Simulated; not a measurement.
**Hf2CO2 as a free-standing sheet: computed properties**

Hf₂CO₂:
```xyz
5
Lattice="3.2744 0.0000 0.0000 -1.6372 2.8357 0.0000 0.0000 0.0000 36.0000" Properties=species:S:1:pos:R:3 pbc="T T F"
O      0.0000     1.8905    15.6865
Hf     1.6372     0.9452    16.6210
C      0.0000     0.0000    18.0000
Hf     0.0000     1.8905    19.3790
O      1.6372     0.9452    20.3135
```
Free-standing layer in the xy plane with vacuum along z and no interaction between images.

Method: the unnamed program at the PBE level (PAW). Lattice and atoms are relaxed at this level; other levels are named.

Structure:

| Property | Result |
|---|---|
| In-plane lattice | a = 3.274 Å |
| Distance between the outermost nuclei | 4.63 Å |

Electronic structure:

| Quantity | Result |
|---|---|
| Band gap | 0.99 eV (indirect) |
| Valence-band maximum | at Γ |
| Conduction-band minimum | at M |
| Ionisation potential (Kohn–Sham) | 5.34 eV |
| Electron affinity (Kohn–Sham) | 4.35 eV |
| Electron effective mass, in the valley at M | 0.25 along x, 2.1 along y (mₑ) |
| Hole effective mass, in the valley at Γ | band 1: 0.43 mₑ; band 2: 0.18 mₑ |
| Electron effective mass with spin–orbit coupling, in the valley at M | 0.25 along x, 2.1 along y (mₑ) |
| Hole effective mass with spin–orbit coupling, in the valley at Γ | 0.25 mₑ |
| Gap with spin–orbit coupling | 0.95 eV |

Space group P-3m1 (M2XT2 MXene (fcc sites)-type). The layer was typed in or built on a layer type; whether it exists free-standing was not checked. The cell was relaxed with PBE under the symmetry of its start; its stability against distortions is not shown here. No spin polarisation was allowed. Scalar-relativistic: spin–orbit coupling is off unless named, which matters more the heavier the elements.

Potentials: the earlier of the program's two PAW sets.
